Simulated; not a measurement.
InSb:
```cif
data_In2Sb2
_chemical_formula_sum 'In2 Sb2'
_space_group_name_H-M_alt 'P 1'
_space_group_IT_number 1
_cell_length_a 4.59730
_cell_length_b 4.59730
_cell_length_c 7.56568
_cell_angle_alpha 90.000
_cell_angle_beta 90.000
_cell_angle_gamma 120.000
loop_
_space_group_symop_operation_xyz
  'x, y, z'
loop_
_atom_site_label
_atom_site_type_symbol
_atom_site_fract_x
_atom_site_fract_y
_atom_site_fract_z
_atom_site_occupancy
In1 In 0.33333 0.66667 0.00044 1
Sb1 Sb 0.33333 0.66667 0.37456 1
In2 In 0.66667 0.33333 0.50044 1
Sb2 Sb 0.66667 0.33333 0.87456 1
```

Relaxed with PBEsol.

**Question.** Decompose the optical modes at the zone centre into irreducible representations, and say which are infrared and Raman allowed.

**Answer.** Point group 6mm: Γ_opt = A1 + 2B1 + E1 + 2E2. Infrared: A1, E1. Raman: A1, E1, E2.

**Question.** Assign frequencies (DFPT, the unnamed program at the PBEsol level (PAW)).

**Answer.** E2 28, B1 125, B1 155, E2 169, A1 173, E1 175 cm⁻¹.

Subscripts of B labels follow the axes of the standard setting.

Space group P6_3mc (wurtzite). The start of the workflow was typed in or built on a structure type; neither database checked (COD, Materials Project) lists it. It is not the phase usual at ambient conditions (space group No. 216). Symmetry was held in the PBEsol relaxation; of distortions, only those at the zone centre were tested. As this level gives no gap, phonon frequencies hold no LO–TO term and depend on the k-mesh and smearing (Fermi–Dirac, 0.1 eV here). Scalar-relativistic: spin–orbit coupling is off unless named, which matters more the heavier the elements.

Potentials: the earlier of the program's two PAW sets. The files were generated under PBE; for other functionals the program regenerates the frozen cores, and for LDA and PBEsol the local potential too.
